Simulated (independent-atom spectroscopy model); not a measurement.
Model calculation of the angle-resolved photoelectron peak ratio of a uniform film on a substrate, with effective attenuation lengths from TPP-2M inelastic mean free paths (nominal band gaps) corrected for elastic scattering by the single-scattering albedo, Dirac-Hartree-Slater cross sections, magic-angle geometry in the dipole approximation. Angles are from the surface normal. Film Cr (7.06 g/cm³) on SrTiO₃ (5.12 g/cm³), photon energy 9251.7 eV, peaks Cr 1s (film) and Ti 1s (substrate).

Attenuation lengths: 3.92 nm for the film peak in the film, 4.99 nm for the substrate peak in the film and 5.83 nm in the substrate.

Problem. The model is R = R∞·[1 − exp(−d/(L_f cos θ))]/exp(−d/(L_s cos θ)), with L_f and L_s the lengths of the film and substrate peaks in the film, and R∞ = 4.419 the ratio of the two bulk signals. How thick is the film?

```csv
emission angle (°),film/substrate ratio
0,87.2
10,91.5
20,106
30,140
40,222
```

Solution. d = 15 nm. At normal emission 1 − exp(−d/L_f) = 0.978 and exp(−d/L_s) = 0.0496, which gives R ≈ 87.2.
